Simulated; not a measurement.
SrTe:
```xyz
2
Lattice="0.0000 3.3530 3.3530 3.3530 0.0000 3.3530 3.3530 3.3530 0.0000" Properties=species:S:1:pos:R:3 pbc="T T T"
Sr     0.0000     0.0000     0.0000
Te     3.3530     3.3530     3.3530
```

Relaxed with r²SCAN. Special points in fractions of this cell's reciprocal vectors: Γ (0.000, 0.000, 0.000); X (0.500, 0.000, 0.500); U (0.625, 0.250, 0.625); K (0.375, 0.375, 0.750); L (0.500, 0.500, 0.500); W (0.500, 0.250, 0.750).

Task: List the band energies nearest the valence-band maximum at these points for plane-wave PAW r²SCAN.

Result: In eV from the valence-band maximum; about four levels below and three above (degenerate sets whole), none deeper than 8.9 eV; points with the same levels are listed once.

| k | below | above |
|---|---|---|
| Γ | 0.00 0.00 0.00 | 3.52 3.77 3.77 3.77 |
| X | -1.96 -0.74 -0.74 | 2.17 4.53 5.37 |
| U | -1.76 -1.69 -0.93 | 3.28 5.52 6.06 |
| L | -2.75 -1.05 -1.05 | 4.37 5.74 5.92 5.92 |
| W | -1.54 -1.54 -1.46 | 4.42 4.42 5.06 |

Space group Fm-3m (rock salt). The r²SCAN relaxation kept the symmetry of its start. Spin–orbit coupling is left out wherever it is not named.

Potentials: the later of the program's two PAW sets.
